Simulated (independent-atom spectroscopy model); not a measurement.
# X-ray reflectivity of TiN / SiO₂ / AlN / Al₂O₃

Calculated: specular X-ray reflectivity by Parratt recursion with Névot-Croce roughness and Henke factors; no beam divergence or background; θ is the grazing angle of incidence, not 2θ. Photon energy 6930.3 eV; layers from the top.

```
layer  density (g/cm³)  thickness (nm)  roughness of its top (nm)
  TiN             4.68            19.8                       0.98
 SiO₂             2.03            16.7                       0.65
  AlN             3.18            21.7                       0.73
Al₂O₃             3.95       substrate                       0.77
```

```csv
θ (°),log₁₀ R
0.07,-0.02
0.09,-0.02
0.11,-0.02
0.13,-0.03
0.15,-0.04
0.17,-0.04
0.19,-0.05
0.21,-0.06
0.23,-0.07
0.25,-0.08
0.27,-0.10
0.29,-0.11
0.31,-0.13
0.33,-0.25
0.35,-0.27
0.37,-0.51
0.39,-0.72
0.41,-0.92
0.43,-1.55
0.45,-1.82
0.47,-1.56
0.49,-1.47
0.51,-1.32
0.53,-1.31
0.55,-1.53
0.57,-2.03
0.59,-2.47
0.61,-2.44
0.63,-2.64
0.65,-2.73
0.67,-2.46
0.69,-2.38
0.71,-2.43
0.73,-2.34
0.75,-2.21
0.77,-2.24
0.79,-2.50
0.81,-3.06
0.83,-3.89
0.85,-3.79
```

The reflectivity stays below one half from 0.37° on. Away from its ends the grid shows 5 minima deeper than 0.02 in log₁₀ R, and log₁₀ R is -3.8 at 0.85°.
